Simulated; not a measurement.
A starting guess for Tc:

```xyz
2
Lattice="2.7400 0.0000 0.0000 -1.3700 2.3729 0.0000 0.0000 0.0000 4.3950" Properties=species:S:1:pos:R:3 pbc="T T T"
Tc     0.0000     1.5819     3.2962
Tc     1.3700     0.7910     1.0987
```

Question: What pressure does PBE in a plane-wave PAW code find here?

Answer: 3.1 GPa.

Question: Cell and atoms are relaxed under the start's symmetry. What changes?

Answer: The volume grows by 1.0 % and the energy changes by -1 meV/atom; space group P6_3/mmc. Structure at the end of this first relaxation, on a 14×14×8 k-mesh:
```xyz
2
Lattice="2.7514 0.0000 0.0000 -1.3757 2.3828 0.0000 0.0000 0.0000 4.4037" Properties=species:S:1:pos:R:3 pbc="T T T"
Tc     0.0000     1.5885     3.3027
Tc     1.3757     0.7943     1.1009
```

Symmetry was held in the PBE relaxation. No spin polarisation was allowed.

Potentials: the earlier of the program's two PAW sets.
